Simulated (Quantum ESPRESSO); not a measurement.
**Band energies of MoTe₂ monolayer at +3 % biaxial strain**

```
CELL_PARAMETERS angstrom
      3.59669     0.00000     0.00000
     -1.79834     3.11482     0.00000
      0.00000     0.00000    16.60000
ATOMIC_POSITIONS crystal
  Mo 0.00000 0.00000 0.00000
  Te 0.66667 0.33333 0.10623
  Te 0.66667 0.33333 0.89377
```

PBE (stringent potentials; pw.x of Quantum ESPRESSO, ONCV potentials, no spin-orbit coupling); path ΓMKΓ; energies in eV from the valence-band maximum.

| k (1/Å) | point | band 27 | band 28 | band 29 | band 30 | band 31 | band 32 | band 33 | band 34 |
|---|---|---|---|---|---|---|---|---|---|
| 0.00 | Γ | -1.78 | -1.43 | -0.96 | -0.96 | -0.24 | 3.00 | 3.00 | 3.31 |
| 0.22 |  | -1.86 | -1.64 | -1.17 | -0.71 | -0.29 | 2.45 | 2.55 | 2.97 |
| 0.45 |  | -2.59 | -1.62 | -1.29 | -0.86 | -0.56 | 1.72 | 2.19 | 2.30 |
| 0.67 |  | -3.44 | -2.05 | -1.24 | -0.86 | -0.83 | 1.57 | 1.71 | 2.72 |
| 0.90 |  | -3.30 | -2.29 | -1.41 | -0.72 | -0.49 | 1.37 | 1.66 | 3.28 |
| 1.01 | M | -3.28 | -2.32 | -1.43 | -0.66 | -0.44 | 1.32 | 1.69 | 3.37 |
| 1.13 |  | -3.26 | -2.38 | -1.42 | -1.03 | -0.32 | 1.35 | 1.71 | 3.34 |
| 1.36 |  | -3.21 | -2.66 | -2.41 | -1.46 | -0.17 | 1.21 | 2.09 | 2.39 |
| 1.59 | K | -3.67 | -2.92 | -2.75 | -1.57 | 0.00 | 0.96 | 2.08 | 2.49 |
| 1.77 |  | -3.17 | -2.89 | -2.74 | -1.43 | -0.17 | 1.18 | 2.14 | 2.16 |
| 1.95 |  | -3.14 | -2.70 | -2.28 | -1.10 | -0.41 | 1.50 | 1.58 | 2.21 |
| 2.13 |  | -3.09 | -2.49 | -1.62 | -0.76 | -0.55 | 1.39 | 1.75 | 2.07 |
| 2.31 |  | -2.45 | -1.96 | -1.40 | -0.57 | -0.52 | 1.74 | 1.98 | 2.15 |
| 2.49 |  | -1.97 | -1.60 | -1.32 | -0.63 | -0.32 | 2.30 | 2.36 | 2.80 |
| 2.76 | Γ | -1.78 | -1.43 | -0.96 | -0.96 | -0.24 | 3.00 | 3.00 | 3.31 |

The PBE gap is direct, 0.96 eV at K. The valence-band maximum lies 4.93 eV below the vacuum level.

Without spin-orbit coupling, band edges of such heavy elements can be off by tenths of an eV.

Geometry strained from the cell relaxed with PBEsol, atoms relaxed again.
